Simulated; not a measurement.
Input file for the program:

Input:
```yaml
crystal:
  lattice:
    - [1.775964, -7.008628, 0.0]
    - [1.775964, 7.008628, 0.0]
    - [0.0, 0.0, 3.494792]
  atoms:
    - { symbol: Si, position: [0.939, 0.061, 0.75] }
    - { symbol: Si, position: [0.061, 0.939, 0.25] }
    - { symbol: Si, position: [0.25, 0.75, 0.75] }
    - { symbol: Si, position: [0.75, 0.25, 0.25] }
    - { symbol: Ti, position: [0.604, 0.396, 0.75] }
    - { symbol: Ti, position: [0.396, 0.604, 0.25] }
kpoints:
  mp_grid: { grid: [7, 7, 7] }
hamiltonian:
  xc: r2scan
  pseudopotentials: { kind: paw }
scf:
  occupations: { method: gaussian, width: 0.05 }
relax:
  f_tol: 0.02
  max_steps: 150
  cell: {}
output: { eigenvalues: true }
```

Output (shortened):

```
basis.fft_grid_basis auto: the FFT boxes are laid along the combinations [[1, 1, 0], [0, 1, 0], [0, 0, 1]] of the cell's own vectors, 3.552, 7.230 and 3.495 Å …
Pseudopotential: Si, paw, valence charge 4
Pseudopotential: Ti, paw, valence charge 12
Functional definition: r2SCAN
Crystal: 6 atoms, lattice volume = 87.000 Å³
Basis set: ecut = 500 eV, 2219 PW (Γ), FFT grids on a1+a2, a2, a3, exchange–correlation on 108×216×108 points (64 copies of the dense FFT grid, shifted against one another)
Bands: 26, of which v1, the nominal top of the filled ones, is band 20 counted from 1 (19 counted from 0)
Symmetry: 8 space group operations
Space group: Cmcm (ITA 63), of the structure as read, at distance tolerance 4.4e-5 Å
k-points: 64 of 343
SCF 1 converged in 7 iterations: F = -7568.196130 eV  dr2 = 1.67e-8
relax step   1: F+E_penalty+E_count = -7568.19612987 eV  Δ(F+E_penalty+E_count) = +0.000e0 eV  max|allowed force component| = 6.168e-1 eV/Å  Δτ_max = 0.0000 Å  P = -2.039 GPa  Ω = 87.000 Å³  (7 SCF iters, dr2 threshold 1.00e-7 eV, accepted)
Crystal: 6 atoms, lattice volume = 84.203 Å³
Basis set: ecut = 500 eV, 2151 PW (Γ), FFT grids on a1+a2, a2, a3, exchange–correlation on 108×216×108 points (64 copies of the dense FFT grid, shifted against one another)
SCF 2 converged in 7 iterations: F = -7568.302310 eV  dr2 = 1.59e-7
relax step   2: F+E_penalty+E_count = -7568.30230994 eV  Δ(F+E_penalty+E_count) = -1.062e-1 eV  max|allowed force component| = 2.121e-1 eV/Å  Δτ_max = 0.0173 Å  P = +0.445 GPa  Ω = 84.203 Å³  energy of the carried Pulay correction = +7.182e-4 eV  (7 SCF …
Crystal: 6 atoms, lattice volume = 84.914 Å³
Basis set: ecut = 500 eV, 2167 PW (Γ), FFT grids on a1+a2, a2, a3, exchange–correlation on 108×216×108 points (64 copies of the dense FFT grid, shifted against one another)
SCF 3 converged in 6 iterations: F = -7568.319803 eV  dr2 = 1.13e-7
relax step   3: F+E_penalty+E_count = -7568.31980298 eV  Δ(F+E_penalty+E_count) = -1.749e-2 eV  max|allowed force component| = 8.856e-2 eV/Å  Δτ_max = 0.0130 Å  P = -0.156 GPa  Ω = 84.914 Å³  energy of the carried Pulay correction = +5.334e-4 eV  (6 SCF …
Crystal: 6 atoms, lattice volume = 84.894 Å³
Basis set: ecut = 500 eV, 2175 PW (Γ), FFT grids on a1+a2, a2, a3, exchange–correlation on 108×216×108 points (64 copies of the dense FFT grid, shifted against one another)
SCF 4 converged in 5 iterations: F = -7568.321150 eV  dr2 = 9.98e-8
relax step   4: F+E_penalty+E_count = -7568.32115046 eV  Δ(F+E_penalty+E_count) = -1.347e-3 eV  max|allowed force component| = 3.747e-2 eV/Å  Δτ_max = 0.0064 Å  P = -0.035 GPa  Ω = 84.894 Å³  energy of the carried Pulay correction = +5.385e-4 eV  (5 SCF …
Crystal: 6 atoms, lattice volume = 84.865 Å³
SCF 5 converged in 5 iterations: F = -7568.321300 eV  dr2 = 1.21e-8
relax step   5: F+E_penalty+E_count = -7568.32129989 eV  Δ(F+E_penalty+E_count) = -1.494e-4 eV  max|allowed force component| = 5.699e-3 eV/Å  Δτ_max = 0.0031 Å  P = +0.042 GPa  Ω = 84.865 Å³  energy of the carried Pulay correction = +5.459e-4 eV  (5 SCF …
Crystal: 6 atoms, lattice volume = 84.865 Å³
SCF 6 converged in 6 iterations: F = -7568.320851 eV  dr2 = 1.14e-11
relax step   6: F+E_penalty+E_count = -7568.32085079 eV  Δ(F+E_penalty+E_count) = +4.491e-4 eV  max|allowed force component| = 5.644e-3 eV/Å  Δτ_max = 0.0000 Å  P = +0.037 GPa  Ω = 84.865 Å³  stress off target by 4.04e-2 GPa  SCF on the basis re-selected at …
SCF converged after 6 iterations
Free energy (F): -7568.320851 eV
Harris-Foulkes:  -7568.320851 eV  (|F-HF|=4.55e-12)
Internal energy: -7568.318870 eV  (E = F + TS)
E sigma→0 (E₀):  -7568.319861 eV
Entropy (-TS):   -0.001980 eV (-0.330 meV/atom)
Fermi energy:    13.076836 eV
--- Per-component energies (eV) ---
  E_band       = -253.604187
  E_kinetic    = 721.606060
  E_local      = -2058.736277  (includes V_loc(G=0)·N_el)
  E_nonlocal   = 113.397015
  E_hartree    = 895.934125
  E_xc         = -399.424388
  E_vxc        = -476.531782  (∫ρ·V_xc dr)
  E_paw        = -4192.428482  (= ΣΔE_a)
  E_vpaw       = -372.116438  (= ΣTr[D̂ρ^β])
  E_aug_tail   = 0.000217  (compensation charges beyond the density's cutoff)
  E_vtau       = 26.908668  (kinetic-family band-sum trace: ∫τ·v_τ [+ j·A + Jᵃ·Aᵃ] dr)
  E_ewald      = -2647.854496
  E_core_change = -0.812646  (= ΣΔE_core)
  E_smearing   = -0.001980  (= −TS)
  E_closure    =  0.000000  (closes the sum)
  Σ components = -7568.320851   (vs F -7568.320851, Δ=0.00e0)
--- Forces (eV/Å), atoms counted from 1 ---
  atom   1  Si     0.00000000     0.00213302     0.00000000
  atom   2  Si     0.00000000    -0.00213302     0.00000000
  atom   3  Si     0.00000000    -0.00564389     0.00000000
  atom   4  Si     0.00000000     0.00564389     0.00000000
  atom   5  Ti     0.00000000    -0.00496705     0.00000000
  atom   6  Ti     0.00000000     0.00496705     0.00000000
  max |Σ_I F_I| component: 8.67e-19 eV/Å
--- Stress (GPa, compression-positive) ---
        0.040395       0.000000       0.000000
        0.000000       0.031748       0.000000
        0.000000       0.000000       0.039584
  P = ⅓ Tr σ = 0.0372 GPa (0.372 kbar)
--- Band table (eV; the first three rows and the last of 64) ---
  k-point 0: bands = ["-46.1657", "-46.1555", "-21.4729", "-21.4260", "-21.4148", "-21.4116", "-21.3864", "-21.3784", "-0.8220", "1.5539", "3.9599", "9.5334", "9.7110", "9.8996", "10.2366", "10.3814", "10.7712", "10.8292", "10.8736", "13.5204", "13.9072", …
  k-point 1: bands = ["-46.1644", "-46.1553", "-21.4695", "-21.4302", "-21.4241", "-21.4111", "-21.3980", "-21.3777", "-0.5661", "1.7697", "4.1871", "7.5469", "8.7025", "10.0401", "10.2603", "10.7492", "10.8981", "10.9541", "11.6207", "13.0622", "13.4673", …
  k-point 2: bands = ["-46.1614", "-46.1550", "-21.4680", "-21.4599", "-21.4194", "-21.4158", "-21.4104", "-21.3824", "0.1887", "2.4131", "4.4924", "5.7213", "6.7784", "9.3878", "10.3630", "10.6671", "11.1483", "11.1683", "12.5295", "12.9000", "13.2846", …
  k-point 63: bands = ["-46.1580", "-46.1558", "-21.4836", "-21.4827", "-21.4145", "-21.4110", "-21.4066", "-21.3937", "1.8309", "2.5100", "3.4476", "4.0730", "8.2948", "9.2707", "9.5426", "10.2985", "10.7000", "10.9908", "11.6543", "12.6600", "13.2361", …
--- Relaxed structure (5 steps of the walk, 5 accepted, 1 SCFs on fresh bases) ---
  F+E_penalty+E_count = -7568.32085079 eV   max|allowed force component| = 5.644e-3 eV/Å   (the final SCF, on the basis selected at the relaxed cell)
  cell:  # Å, volume = 84.8654 Å³
    - [1.764363150052345, -6.744959677113677, 0.0]
    - [1.764363150052345, 6.744959677113677, 0.0]
    - [0.0, 0.0, 3.5656077837085602]
  atoms:
    - { symbol: Si, position: [0.9415253006414859, 0.05847469935851407, 0.7499999999999999] }
    - { symbol: Si, position: [0.05847469935851407, 0.9415253006414859, 0.24999999999999997] }
    - { symbol: Si, position: [0.2504626787818238, 0.7495373212181764, 0.7499999999999999] }
    - { symbol: Si, position: [0.7495373212181764, 0.2504626787818238, 0.24999999999999997] }
    - { symbol: Ti, position: [0.6029791397974809, 0.3970208602025194, 0.7499999999999999] }
    - { symbol: Ti, position: [0.3970208602025194, 0.6029791397974809, 0.24999999999999997] }
```

Cost: around 110 core-seconds (rough) on shared cores.

The cell was relaxed with r²SCAN under the symmetry of its start. The run is not spin-polarised.

Potentials: the later of the program's two PAW sets.

The program is a plane-wave DFT code.
